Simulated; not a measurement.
KNbO3:
Space group Pm-3m (No. 221); a = b = c = 3.9962 Å, α = β = γ = 90.00°

```json
[
 {"atom": "K", "site": "1a", "symmetry": "m-3m", "x": "0.0000", "y": "0.0000", "z": "0.0000"},
 {"atom": "Nb", "site": "1b", "symmetry": "m-3m", "x": "0.5000", "y": "0.5000", "z": "0.5000"},
 {"atom": "O", "site": "3c", "symmetry": "4/mm.m", "x": "0.0000", "y": "0.5000", "z": "0.5000"}
]
```

Relaxed with r²SCAN.

**Question.** Tabulate the valence density and the electron localisation function along the shortest K–Nb contact (3.46 Å), DFT-r²SCAN with PAW potentials.

**Answer.** 

| distance from K (Å) | density (e/Å³) | ELF |
|---|---|---|
| 0.35 | 4.01 | 0.78 |
| 0.52 | 3.08 | 0.86 |
| 0.69 | 1.81 | 0.88 |
| 0.87 | 0.86 | 0.82 |
| 1.04 | 0.36 | 0.61 |
| 1.21 | 0.15 | 0.18 |
| 1.38 | 0.08 | 0.03 |
| 1.56 | 0.06 | 0.02 |
| 1.73 | 0.07 | 0.03 |
| 1.90 | 0.08 | 0.04 |
| 2.08 | 0.12 | 0.05 |
| 2.25 | 0.18 | 0.06 |
| 2.42 | 0.38 | 0.15 |
| 2.60 | 1.00 | 0.49 |
| 2.77 | 2.38 | 0.76 |
| 2.94 | 4.22 | 0.79 |
| 3.11 | 5.19 | 0.61 |

The density is the valence pseudo-density with augmentation charge, so density and ELF within about 1 Å of a nucleus are not all-electron values.

This is a known high-temperature phase of the composition, computed here at zero pressure and temperature. Symmetry was held in the r²SCAN relaxation. At this level the phase is dynamically unstable (imaginary phonons). The run is not spin-polarised.

Potentials: the later of the program's two PAW sets.
